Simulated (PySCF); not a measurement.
A molecule has these computed properties:

| Quantity | Result |
|---|---|
| mean static polarisability (r2SCAN/def2-TZVPD, PySCF; gas phase, geometry B3LYP-D3(BJ)/def2-TZVP) | 43.8 bohr³ |
| dipole moment (r2SCAN/def2-TZVPD, PySCF; gas phase, geometry B3LYP-D3(BJ)/def2-TZVP) | 4.18 D |
| dipole moment (PBE/def2-TZVPD, PySCF; gas phase, geometry B3LYP-D3(BJ)/def2-TZVP) | 4.04 D |
| mean static polarisability (B3LYP/def2-TZVPD, PySCF; gas phase, geometry B3LYP-D3(BJ)/def2-TZVP) | 43.5 bohr³ |
| mean static polarisability (PBE/def2-TZVPD, PySCF; gas phase, geometry B3LYP-D3(BJ)/def2-TZVP) | 45.9 bohr³ |
| dipole moment (B3LYP/def2-TZVPD, PySCF; gas phase, geometry B3LYP-D3(BJ)/def2-TZVP) | 4.37 D |

Task: Which substance is it?
A) BiBr2 (SMILES [Br][Bi][Br], multiplicity 2)
B) F3Zr+ (SMILES [F][Zr+]([F])[F])
C) BiF2 (SMILES [F][Bi][F], multiplicity 2)
D) BiI2 (SMILES [I][Bi][I], multiplicity 2)

Result: C, BiF2 (SMILES [F][Bi][F], multiplicity 2). The others differ: BiBr2 (SMILES [Br][Bi][Br], multiplicity 2) has mean static polarisability 99.9 bohr³ (PBE/def2-TZVPD, PySCF; gas phase, geometry B3LYP-D3(BJ)/def2-SVP) and dipole moment 3.15 D (PBE/def2-TZVPD, PySCF; gas phase, geometry B3LYP-D3(BJ)/def2-SVP); BiI2 (SMILES [I][Bi][I], multiplicity 2) has mean static polarisability 133 bohr³ (PBE/def2-TZVPD, PySCF; gas phase, geometry PBE0-D3(BJ)/def2-SVP) and dipole moment 2.37 D (PBE/def2-TZVPD, PySCF; gas phase, geometry PBE0-D3(BJ)/def2-SVP); F3Zr+ (SMILES [F][Zr+]([F])[F]) has mean static polarisability 28.1 bohr³ (r2SCAN/def2-TZVPD, PySCF) and mean static polarisability 29.4 bohr³ (PBE/def2-TZVPD, PySCF).
